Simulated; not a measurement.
Pr:
```
Pr
1.0
    3.02643     0.00000     0.00000
   -1.51322     2.62097     0.00000
    0.00000     0.00000    10.75696
Pr
4
Direct
  0.00000   0.00000   0.00000
  0.00000   0.00000   0.50000
  0.33333   0.66667   0.25000
  0.66667   0.33333   0.75000
```
Starting moments (μB, in the order of the atoms Pr Pr Pr Pr): 1.9 1.9 -1.8 -1.8.

Relaxed with LDA. Special points in fractions of this cell's reciprocal vectors: Γ (0.000, 0.000, 0.000); M (0.500, 0.000, 0.000); K (0.333, 0.333, 0.000); A (0.000, 0.000, 0.500); L (0.500, 0.000, 0.500); H (0.333, 0.333, 0.500).

Task: List the band energies nearest the Fermi level at these points for DFT-LDA with PAW potentials.

Result: In eV from the Fermi level; about four levels below and three above (degenerate sets whole), none deeper than 8.9 eV; points with the same levels are listed once.

```
k                            below                above
---  -----------------------------  -------------------
Γ ↑        -0.66 -0.51 -0.20 -0.05  0.12 0.12 0.14 0.14
M ↑         -0.90 -0.29 -0.24 0.00       0.01 0.05 0.11
K ↑        -0.20 -0.01 -0.01 -0.01       0.06 0.06 0.42
A ↑        -0.69 -0.69 -0.31 -0.31  0.13 0.13 0.13 0.13
L ↑        -0.51 -0.51 -0.08 -0.08  0.00 0.00 0.25 0.25
H ↑        -0.22 -0.22 -0.21 -0.21  0.06 0.06 0.49 0.49
Γ ↓        -1.07 -0.66 -0.60 -0.35       0.07 0.14 0.14
M ↓  -1.03 -1.03 -0.32 -0.23 -0.03       0.01 0.01 0.30
K ↓        -0.21 -0.19 -0.19 -0.01       0.10 0.13 0.13
A ↓        -0.59 -0.59 -0.44 -0.44  0.15 0.15 0.15 0.15
L ↓        -0.51 -0.51 -0.14 -0.14  0.01 0.01 0.43 0.43
H ↓        -0.55 -0.55 -0.19 -0.19  0.08 0.08 0.16 0.16
```

Space group P6_3/mmc (dhcp (α-La type)). Its axis ratio c/a = 3.55 departs by over 6 % from that of the usual cell of this phase: another minimum, or an error of the functional. The cell was relaxed with LDA under the symmetry of its start; whether a distortion lowers the energy is not shown. Magnetic state: ferrimagnetic (the two inequivalent kinds of site carry opposite, slightly unequal moments, so the spin channels differ), chosen from 3 collinear starts compared on coarse meshes (ties went to the first, and starts can fall back to one state), not a proven ground state. The volume lies over 15 % below that of the usual cell of this phase: another minimum, or an error of the functional. The 4f shell is in the valence, and the state reached may lie above the lowest one. The program gave a warning on the electronic state, which may not be the lowest. No Hubbard U is applied. Spin–orbit coupling is left out wherever it is not named.

Potentials: the later of the program's two PAW sets.
